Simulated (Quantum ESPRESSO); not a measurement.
KTaO3, space group P4/mmm (No. 123):

```
CELL_PARAMETERS angstrom
      4.03483     0.00000     0.00000
      0.00000     4.03483     0.00000
      0.00000     0.00000     3.91498
ATOMIC_POSITIONS crystal
  K  0.50000 0.50000 0.50000
  Ta 0.00000 0.00000 0.00000
  O  0.00000 0.50000 0.00000
  O  0.50000 0.00000 0.00000
  O  0.00000 0.00000 0.50000
```
The cell was made here from a computed Materials Project entry: strained by -2 % along the cube axis and by +1 % across it, atoms relaxed (PBE without dispersion, pw.x of a modified build of Quantum ESPRESSO, symmetry kept). The parent is KTaO3 in Pm-3m. Stability against distortions was not tested. The run has no spin polarisation.

```csv
site,Wyckoff letter,site symmetry
K,d,4/mmm
Ta,a,4/mmm
O1,f,mmm
O2,b,4/mmm
```

Cores are frozen. Against all-electron runs on small test molecules, this scheme's |Vzz| missed by +10 % on K, −2 to +6 % on O. Ta had no test against all-electron runs. Spin–orbit coupling is left out, a limit on Ta.

Where does symmetry force the field gradient to vanish or to be axial, and what does the PAW reconstruction of the field gradient on a scalar-relativistic PBE ground state (Quantum ESPRESSO, JTH datasets) give?


| site | by symmetry | Vzz (a.u.) | η_Q |
|---|---|---|---|
| K | axial, η = 0 (an axis of order 3 or more) | -0.028 | 0.00 |
| Ta | axial, η = 0 (an axis of order 3 or more) | -1.642 | 0.00 |
| O1 | η is free | 0.281 | 0.29 |
| O2 | axial, η = 0 (an axis of order 3 or more) | 0.093 | 0.00 |
